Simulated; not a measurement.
InAg2 (cubic Laves (MgCu2 type), space group No. 227), a = b = c = 7.752 Å, α = β = γ = 90.00°; the cell used has 6 atoms.

Relaxed with PBEsol.

Task: Decompose the optical modes at the zone centre into irreducible representations, and say which are infrared and Raman allowed.

Result: Point group m-3m: Γ_opt = A2u + Eu + 2T1u + T2g + T2u. Infrared: T1u. Raman: T2g.

Task: Assign frequencies (DFPT, PBEsol in a plane-wave PAW code).

Result: T2u 52i, T1u 63, T2g 73, Eu 116, T1u 172, A2u 250 cm⁻¹.

Space group Fd-3m (cubic Laves (MgCu2 type)). A made-up cell: these elements were put on the sites of a structure type; neither database checked (COD, Materials Project) lists it. Whether it is the stable phase at ambient conditions was not checked. The PBEsol relaxation kept the symmetry of its start. At this level the phase is dynamically unstable (imaginary phonons). No spin polarisation was allowed. As this level gives no gap, phonon frequencies hold no LO–TO term and depend on the k-mesh and smearing (Fermi–Dirac, 0.1 eV here).

Potentials: the earlier of the program's two PAW sets. The files were generated under PBE; for other functionals the program regenerates the frozen cores, and for LDA and PBEsol the local potential too.
